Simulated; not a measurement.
Cells of Bi2Te3 relaxed with r2SCAN (plane waves to 500 eV, PAW, scalar-relativistic), each with a space-group label. One label is wrong.

**A**, labelled P-6m2 (No. 187)
```yaml
crystal:
  lattice:
    - [4.44245, 0.00000, 0.00000]
    - [0.00000, 4.44245, 0.00000]
    - [0.00000, 0.00000, 8.35068]
  atoms:
    - { symbol: Bi, position: [0.50000, 0.50000, 0.31970] }
    - { symbol: Bi, position: [0.50000, 0.50000, 0.68030] }
    - { symbol: Te, position: [0.00000, 0.50000, 0.00000] }
    - { symbol: Te, position: [0.50000, 0.00000, 0.00000] }
    - { symbol: Te, position: [0.00000, 0.00000, 0.50000] }
```

**B**, labelled Cmmm (No. 65)
```yaml
crystal:
  lattice:
    - [3.83890, -5.74813, 0.00000]
    - [3.83890, 5.74813, 0.00000]
    - [0.00000, 0.00000, 5.07441]
  atoms:
    - { symbol: Bi, position: [0.25559, 0.25559, 0.00000] }
    - { symbol: Bi, position: [0.74441, 0.74441, 0.00000] }
    - { symbol: Te, position: [0.50000, 0.50000, 0.50000] }
    - { symbol: Te, position: [0.18616, 0.81384, 0.00000] }
    - { symbol: Te, position: [0.81384, 0.18616, 0.00000] }
```

**C**, labelled P-3m1 (No. 164)
```yaml
crystal:
  lattice:
    - [4.40993, 0.00000, 0.00000]
    - [-2.20497, 3.81912, 0.00000]
    - [0.00000, 0.00000, 11.01888]
  atoms:
    - { symbol: Bi, position: [0.33333, 0.66667, 0.18681] }
    - { symbol: Bi, position: [0.66667, 0.33333, 0.81319] }
    - { symbol: Te, position: [0.00000, 0.00000, 0.00000] }
    - { symbol: Te, position: [0.33333, 0.66667, 0.65807] }
    - { symbol: Te, position: [0.66667, 0.33333, 0.34193] }
```

Which label is wrong, and what should it be (tolerance 0.01 Å)?

A: its symmetry is P4/mmm (No. 123), tP5; a = 4.4425 Å, b = 4.4425 Å, c = 8.3507 Å, α = 90.00°, β = 90.00°, γ = 90.00°.

Each run could gain symmetry but not lose that of its start, so entries can be saddle points. All of these are generated cells (placed on structure types, drawn at random, substituted or restacked) that were not matched to a known phase here.

No spin polarisation in the result.
